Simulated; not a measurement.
Is this CoSiW stable against decomposition?

Method: DFT PBE, scalar-relativistic, plane waves, PAW. Settings: cutoff 420 eV, Γ-centred meshes spaced at most about 0.3 Å⁻¹, and about 0.25 Å⁻¹ or finer for metals (2π included), Gaussian smearing. No spin polarisation.

Formation energies are uncorrected and refer to the elements' standard structures at the same level.

These are static total energies at zero pressure. Spin–orbit coupling, which can matter for W, is left out. A magnetic state wasn't ruled out in cells without spin, among them CoSiW P2/m.

The competitors are the elements and 11 reference phases of this chemical system (from databases or known types, among them Co2Si, Co3Si, Co3W, CoSi, CoSi2, CoSi3, CoW, Si2W), relaxed at the same level; some compounds that the Crystallography Open Database lists (Co7W6) aren't among them, so the margin is a lower bound.

The candidate was reached from: a relaxed cell, shaken at random and relaxed again.

Space group P2/m (No. 10). a = 2.736 Å, b = 4.013 Å, c = 7.233 Å, α = 90.00°, β = 96.88°, γ = 90.00°
```json
{"atom": "Co", "site": "2m", "symmetry": "m", "x": "0.9555", "y": "0.0000", "z": "0.6748"}
{"atom": "Si", "site": "1a", "symmetry": "2/m", "x": "0.0000", "y": "0.0000", "z": "0.0000"}
{"atom": "Si", "site": "1f", "symmetry": "2/m", "x": "0.0000", "y": "0.5000", "z": "0.5000"}
{"atom": "W", "site": "2n", "symmetry": "m", "x": "0.5383", "y": "0.5000", "z": "0.8216"}
```

Task: Is it stable, and against what?

Result: Not stable. Its formation energy is -0.119 eV/atom. The lowest competing mixture at this composition is this:

| phase | space group | source | share of atoms | ΔE_f (eV/atom) |
| --- | --- | --- | --- | --- |
| W | - | element | 0.3333 | 0.000 |
| CoSi | P2_13 (No. 198) | Materials Project | 0.6667 | -0.606 |

The mixture lies at -0.404 eV/atom, and the candidate lies at least 0.29 eV/atom above it (0.28 eV/atom from unrounded values). The candidate matches no cell in the subsets of the Crystallography Open Database and the Materials Project at hand. A phase this far over the hull is unlikely to be made.
